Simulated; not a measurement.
CaTiO$_{3}$ (cubic perovskite, Pm-3m) at seven volumes, plane-wave PAW PBE, scaled uniformly. One row is withheld.

| V (Å³/atom) | P (GPa) |
|---|---|
| 10.649 | 20.33 |
| 11.000 | 12.45 |
| 11.351 | 5.73 |
| 11.702 | 0.01 |
| 12.053 | ? |
| 12.404 | -9.05 |
| 12.755 | -12.60 |

Q: Fit the shown pressures and predict the withheld one.

A: P = (3/2)B₀(x^(7/2) − x^(5/2))[1 + (3/4)(B′ − 4)(x − 1)] with x = (V₀/V)^(2/3). Least squares on the six rows gives V₀ = 11.703 Å³/atom, B₀ = 176 GPa, B′ = 4.29. At V = 12.053, x = 0.9805 and P = -4.87 GPa. The run itself gave -4.88 GPa.

The cell is a constructed one: a structure type filled with these elements; the Crystallography Open Database files this formula in space group No. 221, but the cells were not matched. Its standing as an ambient phase is unchecked. The cell was relaxed with PBE under the symmetry of its start; whether a distortion lowers the energy is not shown. No spin polarisation was allowed.

Potentials: the later of the program's two PAW sets.
